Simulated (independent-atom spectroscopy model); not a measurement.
Simulated: angle-resolved photoelectron peak ratio of a uniform film on a substrate, with effective attenuation lengths from TPP-2M inelastic mean free paths (nominal band gaps) corrected for elastic scattering by the single-scattering albedo, Dirac-Hartree-Slater cross sections, magic-angle geometry in the dipole approximation. Angles are from the surface normal. Film Ta (16.5 g/cm³) on SiC (3.21 g/cm³), photon energy 5414.7 eV, peaks Ta 3d5/2 (film) and Si 1s (substrate).

Attenuation lengths: 3.71 nm for the film peak in the film, 3.62 nm for the substrate peak in the film and 5.94 nm in the substrate.

Problem. The model is R = R∞·[1 − exp(−d/(L_f cos θ))]/exp(−d/(L_s cos θ)), with L_f and L_s the lengths of the film and substrate peaks in the film, and R∞ = 2.465 the ratio of the two bulk signals. How thick is the film?

```
emission angle (°)  film/substrate ratio
                 0                 0.388
                10                 0.394
                20                 0.415
                30                 0.453
                40                 0.518
                45                 0.566
                50                 0.630
                55                 0.717
```

Solution. d = 0.54 nm. At normal emission 1 − exp(−d/L_f) = 0.135 and exp(−d/L_s) = 0.861, which gives R ≈ 0.388.
